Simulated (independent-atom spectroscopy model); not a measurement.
## X-ray fluorescence of Al₃SiMo₁₂

Material: Al₃SiMo₁₂, density 8.54 g/cm³ (from a DFT-relaxed cell). Calculated with the Sherman equation for a thick sample under monochromatic light: primary fluorescence only, ideal detector. Only a fixed set of main lines is modelled (Kα, Kβ; from Sc Lℓ, Lη, Lα, Lβ1-4,6,15, Lγ1-3; from Gd Mα and Mβ, which are rough), and Siegbahn partners within 80 eV are merged at their weighted mean. Lines under 1 keV or 0.3 % are left out.

Conditions: 22.163 keV photons, incidence 45°, take-off 45° from the surface.

| energy (keV) | assignment | relative intensity | depth (μm) |
| --- | --- | --- | --- |
| 2.293 | Mo Lα1,2 | 0.59 | 1.0 |
| 17.374 | Mo Kα2 | 52.2 | 11 |
| 17.479 | Mo Kα1 | 100.0 | 11 |
| 19.601 | Mo Kβ1,3 | 27.4 | 12 |
| 19.965 | Mo Kβ2 | 4.2 | 12 |

The depth is the 1/e sampling depth of each line in this geometry.

No peak is listed for Al, Si: its lines are not excited, lie outside the range or fall under the cut.
